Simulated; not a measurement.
The relaxed structure here is a generated cell of Ti: the first start was made by placing the elements on the sites of a structure type, and the end was not matched to a known phase here, so it may be hypothetical. Known forms of Ti include space group No. 194.

A relaxed structure of Ti. Space group Fm-3m (No. 225), fcc (Cu type). The numbers are results of PBEsol (plane waves to 420 eV, PAW, scalar-relativistic), not measurements.

```cif
data_Ti4
_chemical_formula_sum 'Ti4'
_space_group_name_H-M_alt 'Fm-3m'
_space_group_IT_number 225
_space_group_name_Hall '-F 4 2 3'
_cell_length_a 4.05613
_cell_length_b 4.05613
_cell_length_c 4.05613
_cell_angle_alpha 90.000
_cell_angle_beta 90.000
_cell_angle_gamma 90.000
loop_
_atom_site_label
_atom_site_type_symbol
_atom_site_symmetry_multiplicity
_atom_site_Wyckoff_symbol
_atom_site_fract_x
_atom_site_fract_y
_atom_site_fract_z
_atom_site_occupancy
Ti1 Ti 4 a 0.00000 0.00000 0.00000 1
```
(The calculation used a cell of 1 atom; values per cell refer to that cell.)

```yaml
volume_per_atom: 16.68 Å³
density: 4.76 g/cm³
band_gap: no gap (metallic)
Density of states at the Fermi level: about 1.6 states/eV/atom (0.05 eV Fermi–Dirac broadening, 20×20×20 k-mesh)
shortest_distances: Ti–Ti 2.87 Å
k-mesh: 20×20×20
```

Band energies at high-symmetry points (eV from the Fermi level; labels of this space group; no spin-orbit coupling), from −5 eV up to 2.3 eV:

```csv
point,energies
Γ,0.91 0.91 0.91
X,-2.73 -1.83
U,-1.83 -1.28 0.73
K,-1.83 -1.28 0.73
L,-2.68 0.73 0.77 0.77
W,-1.62 -0.39 -0.39 2.23
```

No spin polarisation in the result.

The run could not lose the symmetry of its start: the end is stationary, and may be a saddle point rather than a minimum.

It was reached from a disturbed copy of a P6/mmm (No. 191) cell (AFLOW prototype A_hP1_191_a (A_f, as in Sn)), against which it lies -0.30 eV/atom.
